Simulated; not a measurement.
A starting guess for SiNi$_{2}$:

```
CELL_PARAMETERS angstrom
      4.99000     0.00000     0.00000
      0.00000     3.72000     0.00000
      0.00000     0.00000     7.03000
ATOMIC_POSITIONS crystal
  Si 0.28600 0.75000 0.61400
  Si 0.71400 0.25000 0.38600
  Si 0.21400 0.25000 0.11400
  Si 0.78600 0.75000 0.88600
  Ni 0.95800 0.75000 0.20300
  Ni 0.04200 0.25000 0.79700
  Ni 0.54200 0.25000 0.70300
  Ni 0.45800 0.75000 0.29700
  Ni 0.82500 0.75000 0.56300
  Ni 0.17500 0.25000 0.43700
  Ni 0.67500 0.25000 0.06300
  Ni 0.32500 0.75000 0.93700
```

Spin-polarised; directions of the starting spins, atom by atom: 0 0 0 0 ↑ ↑ ↑ ↑ ↑ ↑ ↑ ↑.

**Question.** What pressure and largest force component does plane-wave PAW r²SCAN find here?

**Answer.** -3.9 GPa and 0.26 eV/Å.

**Question.** Cell and atoms are relaxed under the start's symmetry. What changes?

**Answer.** The volume shrinks by 2.1 % and the energy changes by -5 meV/atom; space group Pnma. Structure at the end of this first relaxation, on a coarse k-mesh:
```
CELL_PARAMETERS angstrom
      4.91710     0.00000     0.00000
      0.00000     3.70548     0.00000
      0.00000     0.00000     7.01173
ATOMIC_POSITIONS crystal
  Si 0.29099 0.75000 0.61379
  Si 0.70901 0.25000 0.38621
  Si 0.20901 0.25000 0.11379
  Si 0.79099 0.75000 0.88621
  Ni 0.95779 0.75000 0.20669
  Ni 0.04221 0.25000 0.79331
  Ni 0.54221 0.25000 0.70669
  Ni 0.45779 0.75000 0.29331
  Ni 0.82842 0.75000 0.56016
  Ni 0.17158 0.25000 0.43984
  Ni 0.67158 0.25000 0.06016
  Ni 0.32842 0.75000 0.93984
```

Symmetry was held in the r²SCAN relaxation. The workflow began spin-polarised and lost its moments.

Potentials: the later of the program's two PAW sets.
